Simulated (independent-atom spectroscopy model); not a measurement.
Calculated thin-foil intensities (RBEB ionisation, xraylib yields and rates) for an ideal detector. Only a fixed set of main lines is modelled (Kα, Kβ; from Sc Lℓ, Lη, Lα, Lβ1-4,6,15, Lγ1-3; from Gd Mα and Mβ, which are rough), and Siegbahn partners within 80 eV are merged at their weighted mean. Lines under 0.5 % are left out. Conditions: 200 keV beam, spectrum up to 20 keV.

Q: Which composition gives this spectrum?

```tsv
energy (keV)	relative intensity
0.884	3.1
0.907	1.1
1.012	54.7
1.035	21.3
1.107	2.9
1.254	85.6
2.010	100.0
2.136	4.4
8.631	51.3
9.572	7.0
```

In this model the signal per atom, relative to the largest, is 1.00 for the peak at 1.012, 0.782 for the peak at 1.254, 0.913 for the peak at 2.010.

A. Mg₂Zn₃P
B. Mg₂Zn₂P
C. Mg₂Zn₂P₃
D. Mg₂ZnP₂

A: D. Assignments: 0.884 Zn Lℓ, 0.907 Zn Lη, 1.012 Zn Lα1,2, 1.035 Zn Lβ1, 1.107 Zn Lβ3,4, 1.254 Mg Kα1,2, 2.010 P Kα1,2, 2.136 P Kβ1,3, 8.631 Zn Kα1,2, 9.572 Zn Kβ1,3. Intensity over signal per atom gives Zn 54.7/1.00 ≈ 55, Mg 85.6/0.782 ≈ 110, P 100.0/0.913 ≈ 110, in the ratio 1 : 2 : 2.
